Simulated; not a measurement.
MgO (rock salt, Fm-3m) under volume change, PBEsol in a plane-wave PAW code, scaled uniformly.

| V (Å³/atom) | E − E(relaxed) (meV/atom) | P (GPa) | gap on the k-mesh (eV) |
|---|---|---|---|
| 8.513 | 43.7 | 18.03 | 5.58 |
| 8.794 | 18.4 | 11.06 | 5.24 |
| 9.075 | 4.3 | 5.10 | 4.92 |
| 9.355 | 0.0 | -0.01 | 4.62 |
| 9.636 | 3.9 | -4.38 | 4.34 |
| 9.917 | 15.0 | -8.14 | 4.08 |
| 10.197 | 32.1 | -11.36 | 3.84 |

**Question.** What does a third-order Birch–Murnaghan fit give for V₀, B₀ and B′?

**Answer.** V₀ = 9.35 Å³/atom, B₀ = 157 GPa, B′ = 4.1.

**Question.** How does the gap respond to pressure near equilibrium?

**Answer.** dE_g/d ln V ≈ -9.6 eV, so dE_g/dP = −(dE_g/d ln V)/B₀ ≈ 61 meV/GPa (for the gap sampled on this mesh).

The PBEsol relaxation kept the symmetry of its start; phonons on a q-mesh show no instability.

Potentials: the later of the program's two PAW sets.
